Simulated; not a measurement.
Clean, relaxed (001) surface of Hf$_{2}$Cu, space group I4/mmm (No. 139) (top face towards +c; atoms held fixed, by place in the list: 1, 2, 3):

```
CELL_PARAMETERS angstrom
3.18142 0.00000 0.00000
0.00000 3.18142 0.00000
0.00000 0.00000 26.09292
ATOMIC_POSITIONS crystal
Hf 0.00000 0.00000 0.32576
Cu 0.50000 0.50000 0.39282
Hf 0.00000 0.00000 0.45987
Hf 0.50000 0.50000 0.53932
Cu 0.00000 0.00000 0.60639
Hf 0.50000 0.50000 0.66933
```

All numbers below come from DFT PBE, scalar-relativistic, plane waves, PAW. Cutoff 420 eV; k points 9×9×1 on the computed 6-atom cell (Γ-centred); Gaussian smearing, width 0.10 eV; no spin polarisation. A dipole correction removes the field between periodic images along c.

O (atom) is put at the hollow (over Cu) at (0.00, 0.00) site, one adsorbate per 10.1 Å², and relaxed. The adsorption energy is E(slab + adsorbate) − E(slab) − E(free adsorbate, spin-polarised where open-shell). Heights count from the highest slab atom after relaxation. Bonded neighbours lie within 1.25 times the sum of covalent radii (1.35 for H) and, on that scale, within 12 % of the closest. With the adsorbate the cell is lengthened along c to keep the vacuum.

(1) How strongly does it bind, and where does its anchoring atom end?

(2) How high does its anchoring atom sit over the highest slab atom, and what is the shortest contact with the surface?

(3) The clean face has a work function of 3.92 eV. How does the adsorbate change it?

Each end is the local minimum or symmetric point that its start leads to.

Spin polarisation was left out, and a magnetic state may lie lower.

Results:

(1) -8.44 eV; at (0.00, 0.00), 4 bonded neighbours (Hf).

(2) 0.55 Å; O–Hf 2.32 Å.

(3) By -1.22 eV.

Wall-clock times, where recorded: PBE cell relaxation (3 atoms), 4.1 min on one thread of Intel Xeon Platinum 8488C (Sapphire Rapids); PBE relaxation (4 runs, 6 to 7 atoms), 2.6 to 7.8 min each on one thread (processor not recorded); PBE single point, 5.6 min on one thread (processor not recorded). This isn't a like-for-like benchmark. Some hosts were shared, so the times are rough. The program was a development build.
